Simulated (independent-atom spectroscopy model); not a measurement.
**Cs₂MnS₂: electron backscattering and penetration**

Material: Cs₂MnS₂, density 3.811 g/cm³ (from a cell in the Crystallography Open Database). Monte Carlo simulation with 6000 electron tracks, free-atom Dirac elastic cross sections and the Joy-Luo stopping power; no straggling, secondaries or channelling.

Beam tilt 45° from the normal.

```tsv
beam (keV)	backscatter coefficient	mean exit energy / beam energy	depth holding 99 % of tracks (nm)	median deposition depth (nm)	radius holding 90 % of exits (nm)
5	0.46	0.74	260	68	150
10	0.45	0.76	780	210	430
50	0.49	0.77	11000	2900	6100
```

Run: 2.1 s of CPU time on 1 thread of Intel(R) Xeon(R) Processor @ 2.60GHz (shared host), peak memory 0.87 GiB.
